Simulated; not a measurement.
Input and command of a calculation (plane waves; scalar-relativistic PAW potentials unless the input names others):

```yaml
crystal:
  lattice:
    - [3.205341, 3.219574, 6.377374]
    - [-3.188362, -3.208279, 6.363172]
    - [9.589108, -6.419371, 3.192486]
  atoms:
    - { symbol: mg, position: [0.1002711358, 0.4996981249, 0.7985970519] }
    - { symbol: Mg, position: [0.6048633342, 0.9996268008, 0.7921645366] }
    - { symbol: Mg, position: [0.9982090648, 0.999114759, 0.0037274806] }
    - { symbol: Mg, position: [0.401565824, 0.9992720815, 0.2006431315] }
    - { symbol: Mg, position: [0.3019728385, 0.4997659677, 0.4020077841] }
    - { symbol: Mg, position: [0.8970373722, 0.5002970805, 0.2071890496] }
    - { symbol: Mn, position: [0.7982093904, 0.0005603817, 0.4024783915], spin: 4.53 }
    - { symbol: Mn, position: [0.7021195236, 0.5007672775, 0.5962298426], spin: -4.52 }
    - { symbol: Cd, position: [0.2021270748, 0.000169809, 0.5974450782] }
    - { symbol: Te, position: [0.5871498336, 0.8637157789, 0.5905413733] }
    - { symbol: Te, position: [0.4820240268, 0.3777676185, 0.7877276256] }
    - { symbol: Te, position: [0.9747967539, 0.8753047427, 0.8014803611] }
    - { symbol: Te, position: [0.377312802, 0.8821441828, 0.9966439242] }
    - { symbol: Te, position: [0.7739692989, 0.8782759927, 0.2087715215] }
    - { symbol: Te, position: [0.6774962375, 0.363597423, 0.4084226381] }
    - { symbol: Te, position: [0.1634497139, 0.8770948019, 0.3976434102] }
    - { symbol: Te, position: [0.0636397492, 0.3807886905, 0.5989308562] }
    - { symbol: Te, position: [0.8796658902, 0.3755439995, 0.0030985843] }
    - { symbol: Te, position: [0.2758646351, 0.3754903407, 0.2007993872] }
    - { symbol: Hg, position: [0.5027816815, 0.4997857755, 0.9947186622] }
basis:
  ecutwfc: 420
kpoints:
  mp_grid: { grid: [3, 3, 2] }
hamiltonian:
  xc: pbesol
scf:
  occupations: { method: gaussian, width: 0.02 }
  lower_state_search: "off"
  max_iter: 60
output:
  forces: true
  eigenvalues: true
  stress: true
magnetization:
  spin_polarized: true
```

```bash
dft run input.yaml --threads 4 --pin off --max-ram 9216MiB --backend cpu --events-out ev --progress --plain --runs-dir out
```

Task: What is wrong with this input?

Result: The program refuses it, because of an unknown element (crystal.atoms[0].symbol: "Mg" → "mg"). With the sound run's settings it is accepted.

Abridged log:
```
Error: YAML parse error: error: line 7 column 17: `mg` is not an element symbol (H … Og, case-exact)
 --> <input>:7:17
  |
5 |     - [9.589108, -6.419371, 3.192486]
6 |   atoms:
7 |     - { symbol: mg, position: [0.1002711358, 0.4996981249, 0.7985970519] }
  |                 ^ `mg` is not an element symbol (H … Og, case-exact)
8 |     - { symbol: Mg, position: [0.6048633342, 0.9996268008, 0.7921645366] }
9 |     - { symbol: Mg, position: [0.9982090648, 0.999114759, 0.0037274806] }
  |
```